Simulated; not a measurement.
InP (zinc blende, space group No. 216) under volume change, PBE in a plane-wave PAW code, scaled uniformly.

| V (Å³/atom) | E − E(relaxed) (meV/atom) | P (GPa) | gap on the k-mesh (eV) |
|---|---|---|---|
| 24.077 | 47.5 | 7.00 | 0.95 |
| 24.870 | 19.9 | 4.26 | 0.78 |
| 25.664 | 4.7 | 1.94 | 0.61 |
| 26.458 | 0.0 | -0.01 | 0.44 |
| 27.252 | 4.2 | -1.65 | 0.28 |
| 28.045 | 15.9 | -3.03 | 0.12 |
| 28.839 | 33.8 | -4.13 | 0.00 |

**Question.** What does a third-order Birch–Murnaghan fit give for V₀, B₀ and B′?

**Answer.** V₀ = 26.45 Å³/atom, B₀ = 59.2 GPa, B′ = 4.8.

Space group F-43m (zinc blende). The cell was relaxed with PBE under the symmetry of its start. Spin–orbit coupling is left out wherever it is not named.

Potentials: the earlier of the program's two PAW sets.
